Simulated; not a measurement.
SiOs:
```xyz
2
Lattice="2.9340 0.0000 0.0000 0.0000 2.9340 0.0000 0.0000 0.0000 2.9340" Properties=species:S:1:pos:R:3 pbc="T T T"
Si     1.4670     1.4670     1.4670
Os     0.0000     0.0000     0.0000
```

Relaxed with PBEsol. Special points in fractions of this cell's reciprocal vectors: Γ (0.000, 0.000, 0.000); X (0.000, 0.500, 0.000); M (0.500, 0.500, 0.000); R (0.500, 0.500, 0.500).

List the band energies nearest the Fermi level at these points for PBEsol in a plane-wave PAW code.

In eV from the Fermi level; about four levels below and three above (degenerate sets whole), none deeper than 8.9 eV; points with the same levels are listed once.

```tsv
k	below	above
Γ	-5.75 -5.75 -0.63 -0.63 -0.63	2.12 2.12 2.12
X	-4.66 -3.63 -3.63 -0.18	1.60 4.90 8.78 8.78
M	-4.71 -4.71 -2.61 -2.61	1.40 3.65 4.02
R	-7.70 -7.70 -7.70 -3.62	1.55 1.55 2.15 2.15 2.15
```

Space group Pm-3m (CsCl type). The first step of the workflow began from a Materials Project structure, measured or hypothetical; the Crystallography Open Database copy checked does not list it. COD files the formula under space group No. 198. Whether it is the stable phase at ambient conditions was not checked. Symmetry was held in the PBEsol relaxation; whether a distortion lowers the energy is not shown. No spin polarisation was allowed. Spin–orbit coupling is left out wherever it is not named.

Potentials: the later of the program's two PAW sets.
